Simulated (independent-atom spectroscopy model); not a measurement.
**GdInPt₄: electron backscattering and penetration**

Material: GdInPt₄, density 15.845 g/cm³ (from a DFT-relaxed cell). Monte Carlo simulation with 6000 electron tracks, free-atom Dirac elastic cross sections and the Joy-Luo stopping power; no straggling, secondaries or channelling.

Beam tilt 70° from the normal.

```csv
beam (keV),backscatter coefficient,mean exit energy / beam energy,depth holding 99 % of tracks (nm),median deposition depth (nm),radius holding 90 % of exits (nm)
2,0.65,0.77,21,3.8,13
5,0.67,0.82,70,15,39
25,0.69,0.86,800,200,410
```

Run: 0.64 s of CPU time on 1 thread of Intel(R) Xeon(R) Processor @ 2.60GHz (shared host), peak memory 0.87 GiB.
